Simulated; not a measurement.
ReC (CsCl type, Pm-3m) at seven volumes, plane-wave PAW PBEsol, scaled uniformly. One row is withheld.

| V (Å³/atom) | P (GPa) |
|---|---|
| 8.656 | ? |
| 8.941 | 30.31 |
| 9.226 | 13.94 |
| 9.512 | 0.00 |
| 9.797 | -11.86 |
| 10.082 | -21.91 |
| 10.368 | -30.42 |

Fit the shown pressures and predict the withheld one.

P = (3/2)B₀(x^(7/2) − x^(5/2))[1 + (3/4)(B′ − 4)(x − 1)] with x = (V₀/V)^(2/3). Least squares on the six rows gives V₀ = 9.511 Å³/atom, B₀ = 427 GPa, B′ = 4.44. At V = 8.656, x = 1.0648 and P = 49.61 GPa. The run itself gave 49.57 GPa.

A made-up cell: these elements were put on the sites of a structure type; neither database checked (COD, Materials Project) lists it. Whether it is the stable phase at ambient conditions was not checked. The PBEsol relaxation kept the symmetry of its start. At this level the phase is dynamically unstable (imaginary phonons). No spin polarisation was allowed. Scalar-relativistic: spin–orbit coupling is off unless named, which matters more the heavier the elements.

Potentials: the earlier of the program's two PAW sets. The files were generated under PBE; for other functionals the program regenerates the frozen cores, and for LDA and PBEsol the local potential too.
